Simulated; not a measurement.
CsSbF₆:
```
CsSbF6
1.0
    3.93763     2.27339     2.69670
   -3.93763     2.27339     2.69670
    0.00000    -4.54679     2.69670
Cs Sb F
1 1 6
Cartesian
  0.00000   0.00000   4.04506
  0.00000   0.00000   0.00000
  2.44149  -1.93092   4.28022
 -2.44149   1.93092   3.80989
  0.45148   3.07985   4.28022
 -0.45148  -3.07985   3.80989
 -2.89297  -1.14893   4.28022
  2.89297   1.14893   3.80989
```

Relaxed with r²SCAN. Independent-particle spectrum: no excitons, no local fields, no scissors shift; 0.1 eV broadening; ε₁ of the summed bands alone.

Q: Tabulate the dielectric function from r²SCAN in a plane-wave PAW code.

A: 

| E (eV) | ε₁ xx | ε₂ xx | ε₁ zz | ε₂ zz |
|---|---|---|---|---|
| 0.0 | 1.95 | 0.00 | 1.98 | 0.00 |
| 0.5 | 1.95 | 0.00 | 1.98 | 0.00 |
| 1.0 | 1.96 | 0.00 | 1.98 | 0.00 |
| 1.5 | 1.97 | 0.00 | 1.99 | 0.00 |
| 2.0 | 1.98 | 0.00 | 2.00 | 0.00 |
| 2.5 | 2.00 | 0.00 | 2.02 | 0.00 |
| 3.0 | 2.02 | 0.00 | 2.04 | 0.00 |
| 3.5 | 2.04 | 0.00 | 2.07 | 0.00 |
| 4.0 | 2.08 | 0.00 | 2.10 | 0.00 |
| 4.5 | 2.12 | 0.00 | 2.15 | 0.00 |
| 5.0 | 2.17 | 0.00 | 2.20 | 0.00 |
| 5.5 | 2.25 | 0.00 | 2.27 | 0.00 |
| 6.0 | 2.37 | 0.00 | 2.38 | 0.00 |
| 6.5 | 2.60 | 0.00 | 2.56 | 0.00 |
| 7.0 | 2.97 | 0.48 | 3.04 | 0.13 |
| 7.5 | 2.93 | 1.26 | 3.41 | 0.98 |
| 8.0 | 1.48 | 1.01 | 0.84 | 1.25 |
| 8.5 | 1.79 | 0.14 | 1.84 | 0.06 |
| 9.0 | 2.36 | 0.00 | 2.37 | 0.00 |
| 9.5 | 2.94 | 0.24 | 3.13 | 0.07 |
| 10.0 | 2.88 | 0.98 | 2.80 | 0.77 |
| 10.5 | 1.75 | 1.62 | 3.24 | 1.19 |
| 11.0 | 2.45 | 0.70 | 2.03 | 1.41 |
| 11.5 | 2.49 | 1.28 | 2.47 | 1.55 |
| 12.0 | 2.37 | 1.91 | 2.87 | 2.75 |

With all bands, ε∞ without local fields is 2.17 (xx = yy), 2.19 (zz).

Space group R-3. The first step of the workflow began from a Materials Project structure, measured or hypothetical; the Crystallography Open Database files this formula in space group No. 148, but the cells were not matched. Whether it is the stable phase at ambient conditions was not checked. The r²SCAN relaxation kept the symmetry of its start; whether a distortion lowers the energy is not shown. Spin–orbit coupling is left out wherever it is not named.

Potentials: the later of the program's two PAW sets.
